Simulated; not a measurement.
# BaBr₃ and its competing phases

The calculation used DFT PBE, scalar-relativistic, plane waves, PAW. All cells share a 420 eV cutoff and Γ-centred k meshes spaced at most about 0.3 Å⁻¹ (about 0.25 or finer for metals, 2π included). No spin polarisation.

Energies over the elements count from the elements' standard structures at the same level, with no fitted energy shifts. The references include crystalline Br.

These are static total energies at zero pressure. In BaBr3 Fm-3m an odd number of electrons in the primitive cell allows no gap without spin; a larger cell or a magnetic state could open one. A magnetic state wasn't ruled out in cells without spin, among them BaBr3 Fm-3m. The reference form of Br is held partly by dispersion forces, which this level lacks.

The competitors are the elements and 1 reference phase of this chemical system (from databases or known types: BaBr2), relaxed at the same level; other known phases may be missing.

The candidate was reached from: K3Sb type (Fm-3m).

```
Ba Br
1.0
     0.00000    4.02004    4.02004
     4.02004    0.00000    4.02004
     4.02004    4.02004    0.00000
Ba Br
1 3
Direct
  0.00000 0.00000 0.00000
  0.50000 0.50000 0.50000
  0.75000 0.75000 0.75000
  0.25000 0.25000 0.25000
```

Task: Where does it stand against these competitors?

Result: Not stable. Its formation energy is -1.390 eV/atom. The lowest competing mixture at this composition is this:

| phase | space group | source | share of atoms | ΔE_f (eV/atom) |
| --- | --- | --- | --- | --- |
| Br | - | element | 0.2500 | 0.000 |
| BaBr2 | Pnma (No. 62) | Materials Project | 0.7500 | -2.246 |

The mixture lies at -1.684 eV/atom, and the candidate lies 0.29 eV/atom above it. The candidate matches no cell in the subsets of the Crystallography Open Database and the Materials Project at hand. The margin is far too high for a likely synthesis. It has the BiF3 (D0_3) type.
